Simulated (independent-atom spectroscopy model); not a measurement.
X-ray reflectivity of GaAs / MgF₂ / Ir / Si

Simulated: specular X-ray reflectivity by Parratt recursion with Névot-Croce roughness and Henke factors; no beam divergence or background; θ is the grazing angle of incidence, not 2θ. Photon energy 8047.8 eV; layers from the top.

| layer | density (g/cm³) | thickness (nm) | roughness of its top (nm) |
| --- | --- | --- | --- |
| GaAs | 4.9 | 13.7 | 0.84 |
| MgF₂ | 2.99 | 1.59 | 0.53 |
| Ir | 19.11 | 2.28 | 0.53 |
| Si | 2.33 | substrate | 0.52 |

| θ (°) | log₁₀ R |
| --- | --- |
| 0.1 | -0.01 |
| 0.15 | -0.02 |
| 0.2 | -0.02 |
| 0.25 | -0.04 |
| 0.3 | -0.11 |
| 0.35 | -0.57 |
| 0.4 | -0.84 |
| 0.45 | -0.62 |
| 0.5 | -0.81 |
| 0.55 | -1.18 |
| 0.6 | -1.23 |
| 0.65 | -1.13 |
| 0.7 | -1.19 |
| 0.75 | -1.41 |
| 0.8 | -1.61 |
| 0.85 | -1.63 |
| 0.9 | -1.61 |
| 0.95 | -1.70 |
| 1 | -1.89 |
| 1.05 | -2.07 |
| 1.1 | -2.13 |
| 1.15 | -2.16 |
| 1.2 | -2.25 |
| 1.25 | -2.44 |
| 1.3 | -2.64 |
| 1.35 | -2.76 |
| 1.4 | -2.82 |
| 1.45 | -2.94 |
| 1.5 | -3.13 |
| 1.55 | -3.39 |
| 1.6 | -3.59 |
| 1.65 | -3.72 |
| 1.7 | -3.88 |
| 1.75 | -4.15 |
| 1.8 | -4.56 |
| 1.85 | -5.04 |
| 1.9 | -5.43 |
| 1.95 | -5.94 |
| 2 | -8.68 |
| 2.05 | -5.85 |
| 2.1 | -5.40 |
| 2.15 | -5.24 |
| 2.2 | -5.20 |
| 2.25 | -5.15 |
| 2.3 | -5.09 |
| 2.35 | -5.05 |
| 2.4 | -5.06 |
| 2.45 | -5.10 |
| 2.5 | -5.15 |
| 2.55 | -5.19 |

The reflectivity stays below one half from 0.35° on. Away from its ends the grid shows 3 minima deeper than 0.02 in log₁₀ R, and log₁₀ R is -5.2 at 2.55°.
